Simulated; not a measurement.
# Mixing Gd and Lu in the structure of Gd2Mo2C3

Computed with a plane-wave PAW code (scalar-relativistic, PAW set soft_2): PBE, collinear spin where a start has a moment, 420 eV cutoff, k-mesh 4×4×4.

End member Gd2Mo2C3, relaxed:

```xyz
21
Lattice="3.6666 1.6833 5.2921 -2.2764 -3.3666 5.3081 5.9430 -5.0499 -0.0161" Properties=species:S:1:pos:R:3 pbc="T T T"
Gd    1.9660   -3.3666    6.2485
Gd    4.2424   -3.3666    0.9404
Gd    7.9089   -5.0499    6.2325
Gd    3.0907   -3.3666    9.6437
Gd    5.3671   -3.3666    4.3356
Gd   -0.5758   -1.6833    4.3516
Mo    1.1439    0.0000    1.7180
Mo    4.8104   -1.6833    7.0101
Mo    4.8104   -5.0499    7.0101
Mo    2.5227   -5.0499    3.5740
Mo    6.1892   -6.7332    8.8661
Mo    2.5227   -1.6833    3.5740
C     1.3037    0.0000    3.8722
C     1.3037   -3.3666    3.8722
C     4.9702   -5.0499    9.1642
C     6.0294   -3.3666    6.7119
C     6.0294   -6.7332    6.7119
C     2.3629   -1.6833    1.4199
C     5.9430   -5.0499   -0.0161
C     3.6666   -1.6833    5.2921
C     3.6666   -5.0499    5.2921
```

The end members, relaxed in this structure: Gd: 15.15 Å³ an atom; Lu: 14.09 Å³ an atom. The 6 Gd sites of a small cell are then shared in one or more ways, and cell and atoms relax.

Problem. Do the two mix?

Solution. 

| sites taken | mixing energy (meV a mixed site) | volume (Å³ an atom) | volume over the mean of the ends (%) | moment (μB) |
| --- | --- | --- | --- | --- |
| 5 Gd, 1 Lu | 15 | 15.00 | 0.1 | 35.0 |

Ideal mixing entropy is worth up to 18 meV a site at 300 K and 60 meV at 1000 K, so the crystal should mix when hot, while all values are positive, and a gap in mixing near room temperature isn't ruled out.

One relaxed mixed cell (Gd5LuMo6C9):

```
mixed
1.0
     3.6595    1.6804    5.2971
    -2.2416   -3.3598    5.2918
     5.9008   -5.0399    0.0048
Gd Lu Mo C
5 1 6 9
Direct
  0.4515 0.7285 0.3320
  0.7860 0.3949 0.9977
  0.8840 0.9383 0.3331
  0.5470 0.2725 0.6682
  0.2163 0.6063 0.0011
  0.1098 0.0574 0.6644
  0.2681 0.0590 0.0482
  0.9347 0.3899 0.3847
  0.6000 0.7267 0.7154
  0.0666 0.6089 0.6174
  0.7350 0.9426 0.9484
  0.4010 0.2738 0.2842
  0.4936 0.2390 0.0064
  0.1608 0.5704 0.3391
  0.8279 0.9063 0.6702
  0.8431 0.4251 0.6612
  0.5075 0.7630 0.9930
  0.1741 0.0943 0.3310
  0.0029 0.0024 0.9945
  0.6683 0.3329 0.3336
  0.3320 0.6730 0.6660
```

Caveats: Gd without a U keeps its half-filled shell, but its 4f levels lie too near the Fermi level; open f or d shells may hold a state above the lowest; a small cell repeats its arrangement periodically, so this isn't a truly random crystal; the end members kept the symmetry of the structure while the mixed cells were free to distort, which can lower these; an end member made by putting another element on the site need not exist, and other phases weren't compared.

Wall time of the runs, where recorded: PBE single point (2 runs, 21 atoms), 32 to 86 s each; PBE cell relaxation (3 runs, 7 to 21 atoms), 39 s to 15 min each. They ran on 8 threads of Arm Neoverse V2. Launch command: `dft run input.yaml --threads 8 --pin off --max-ram 14336MiB --backend cpu --events-out ev --progress --plain --runs-dir out`. Each time covers all that its run computed. The hosts were shared, and the program was a development build.
